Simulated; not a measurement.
Si₂W:
```
Si2W
1.0
    0.00000     3.93455     4.45970
    2.27860     0.00000     4.45970
    2.27860     3.93455     0.00000
Si W
4 2
Cartesian
  2.27860   5.22565   4.45970
  2.27860   2.64346   4.45970
  3.41790   4.61073   6.68955
  3.41790   7.19292   6.68955
  0.00000   0.00000   0.00000
  1.13930   1.96728   2.22985
```

Relaxed with PBEsol. Special points in fractions of this cell's reciprocal vectors: Γ (0.000, 0.000, 0.000); Y (0.500, 0.000, 0.500); T (1.000, 0.500, 0.500); Z (0.500, 0.500, 0.000); Σ0 (0.000, 0.399, 0.399); U0 (1.000, 0.601, 0.601); C0 (0.500, 0.231, 0.731); A0 (0.500, 0.769, 0.269); L (0.500, 0.500, 0.500).

List the band energies nearest the Fermi level at these points for plane-wave PAW PBEsol.

In eV from the Fermi level; about four levels below and three above (degenerate sets whole), none deeper than 8.9 eV; points with the same levels are listed once.

```csv
k,below,above
Γ,-3.35 -2.51 -2.34 -2.13,0.43 1.16 2.62
Y,-2.85 -2.85 -0.34 -0.34,2.34 2.34 3.24 3.24
T,-2.49 -2.49 -1.36 -1.36,1.40 1.40 2.93 2.93
Z,-2.22 -2.22 -1.72 -1.72,2.73 2.73 2.81 2.81
Σ0,-2.01 -1.80 -1.21 -1.10,0.37 1.91 2.71
C0,-2.79 -2.79 -0.23 -0.23,0.95 0.95 2.24 2.24
L,-3.03 -2.25 -1.83 -0.59,0.07 0.25 1.42
```

Space group Fddd. A made-up cell: these elements were put on the sites of a structure type; neither database checked (COD, Materials Project) lists it. It is not the phase usual at ambient conditions (space group No. 139). The cell was relaxed with PBEsol under the symmetry of its start; its stability against distortions is not shown here. The run is not spin-polarised. Spin–orbit coupling is left out wherever it is not named.

Potentials: the earlier of the program's two PAW sets. The files were generated under PBE; for other functionals the program regenerates the frozen cores, and for LDA and PBEsol the local potential too.
